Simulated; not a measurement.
Simulated powder pattern, Mo Kα, λ = 0.71073 Å (kinematic, ideal powder, no thermal factors, no anomalous dispersion; the 30 strongest lines at most, above 1 %, up to 2θ = 45°):

```csv
2θ (°),I/Imax (%)
7.04,59
13.80,2.5
14.10,1.4
15.51,100
19.78,59
21.22,1.8
24.02,32
25.06,11
25.40,25
27.96,1.0
28.42,6.1
28.72,15
31.31,14
32.26,2.6
35.24,8.5
37.55,14
37.78,12
38.48,4.9
39.85,12
42.25,4.9
42.89,1.7
43.10,8.5
43.53,2.6
```

The pattern belongs to a structure relaxed with r²SCAN+D4 (plane waves, PAW).

The compound is TiS2.

Give the crystal system and the lattice parameters.

trigonal, P-3m1; a = 3.415 Å, c = 5.790 Å.

The r²SCAN+D4 relaxation kept the symmetry of its start; phonons on a q-mesh show no instability. The run is not spin-polarised.

Potentials: the earlier of the program's two PAW sets.
